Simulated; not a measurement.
Ge3N4 in space group Fd-3m (No. 227; Ge on 16c, Ge on 8b, N on 32e), r²SCAN (plane waves, PAW), all energies at zero smearing, with the estimated change up to a 700 eV cutoff added, with one set of potentials and settings (totals compare only within such a set). Cell of 14 atoms (6 Ge, 8 N): -28896.744 eV.

| element | reference phase | E (eV/atom) |
|---|---|---|
| Ge | Fd-3m, 2 atoms in the cell | -4302.9041 |
| N | Pa-3, 8 atoms in the cell | -384.8315 |

Formation energy per atom, worked out: (-28896.744 − 6×(-4302.9041) − 8×(-384.8315))/14 = -0.048 eV/atom (-5 kJ per mol of atoms), at 0 K, without zero-point energy or fitted corrections.

The r²SCAN relaxation kept the symmetry of its start. The references are the lowest solids computed at this level, not always the standard phases (solids in place of the gases).

Potentials: the later of the program's two PAW sets.
